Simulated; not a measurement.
An input:

Input:
```yaml
crystal:
  lattice:
    - [2.457599986, 0.0, 0.0]
    - [-1.228799993, 2.1283440202, 0.0]
    - [0.0, 0.0, 26.0]
  periodic: [true, true, false]
  atoms:
    - { symbol: Cu, position: [0.0, 0.0, 0.5] }
kpoints:
  mp_grid: { grid: [18, 18, 1] }
hamiltonian:
  xc: r2scan
  dispersion: d4
  pseudopotentials: { kind: paw }
scf:
  occupations: { method: gaussian, width: 0.1 }
relax:
  f_tol: 0.02
  max_steps: 150
  cell: {}
output:
  eigenvalues: true
```

How many symmetry operations and irreducible k-points will the run report?

24 operations, 37 of 324 k-points.

With a cutoff of 500 eV, how many plane waves at Γ?

3509.

It took roughly 33 CPU-seconds on shared server cores.

Space group P6/mmm (flat triangular-type). The layer was typed in or built on a layer type; whether it exists free-standing was not checked. It is flat by the symmetry kept. The r²SCAN+D4 relaxation kept the symmetry of its start; whether a distortion lowers the energy is not shown. No spin polarisation was allowed. The pairwise dispersion correction was not fitted to metals.

Potentials: the later of the program's two PAW sets.

The program is a plane-wave DFT code.
